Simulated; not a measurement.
# NiO: from a starting cell to a relaxed one

The start is a randomly generated symmetric cell of NiO (space group No. 191). The cell and all atomic positions are relaxed at zero pressure with PBEsol (plane waves to 420 eV, PAW, scalar-relativistic). The first steps use a coarse 10×10×7 k-mesh.

Input geometry:
```yaml
crystal:
  lattice:
    - [2.76708, 0.00000, 0.00000]
    - [-1.38354, 2.39636, 0.00000]
    - [0.00000, 0.00000, 3.50685]
  atoms:
    - { symbol: Ni, position: [0.00000, 0.00000, 0.50000] }
    - { symbol: O, position: [0.00000, 0.00000, 0.00000] }
```
Spin-polarised start, with parallel moments on Ni.

Task: By how much does the energy per atom fall from start to end?

Result: 0.09 eV/atom.

Task: How does the volume per atom move from start to end?

Result: -3.6 %, from 11.63 to 11.21 Å³/atom.

Task: How do the shortest distances between atoms change?

Result: The closest pairs of elements (up to four, under 3.6 Å), start → end: Ni–O 1.75 → 1.67 Å; Ni–Ni 2.77 → 2.79 Å; O–O 2.77 → 2.79 Å.

Task: What magnetic moments remain?

Result: Zero (the starting moments vanished).

The space group stays P6/mmm (No. 191) (the run could not lower it), with 2 atoms in the primitive cell. Final values are on a 19×19×14 k-mesh of the relaxed cell. No spin polarisation in the result: the starting moments vanished. A magnetic state may lie lower. Real NiO is an antiferromagnetic insulator. The d or f electrons are treated with no Hubbard U. A magnetic insulating state can be missed without it.

The run could not lose the symmetry of its start: the end is stationary, and may be a saddle point rather than a minimum.

All atoms sit on sites fixed by symmetry, so only the cell could relax.

The relaxed structure here is a generated cell of NiO: the first start was made by a random draw of sites in a space group, and the end was not matched to a known phase here, so it may be hypothetical. Known forms of NiO include space group No. 225.
